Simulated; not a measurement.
MoAs2:
```
MoAs2
1.0
    4.57295     1.66335     0.00000
   -4.57295     1.66335     0.00000
   -3.78214     0.00000     6.77777
Mo As
2 4
Direct
  0.34686   0.65314   0.29882
  0.65314   0.34686   0.70118
  0.64649   0.35351   0.03258
  0.35351   0.64649   0.96742
  0.90253   0.09747   0.60624
  0.09747   0.90253   0.39376
```

This is the PBE-relaxed structure.

Task: All from PBE in a plane-wave PAW code, unless another level is named. Predict the electronic character.

Result: metallic (no gap).

Task: What about the density of states at the Fermi level?

Result: 0.36 states/eV per atom (mean over ±0.08 eV).

Task: Next, the formation energy from the elements (no fitted shifts)?

Result: -0.25 eV/atom.

Space group C2/m. The workflow started from a Materials Project entry (that database holds measured and hypothetical structures alike); the Crystallography Open Database copy checked does not list it. COD files the formula under space group No. 5, so this cell is another polymorph or a model. Its standing as an ambient phase is unchecked. The cell was relaxed with PBE under the symmetry of its start; whether a distortion lowers the energy is not shown. No spin polarisation was allowed. The references are the lowest solids computed at this level, not always the standard phases. Spin–orbit coupling is left out wherever it is not named.

Potentials: the earlier of the program's two PAW sets.
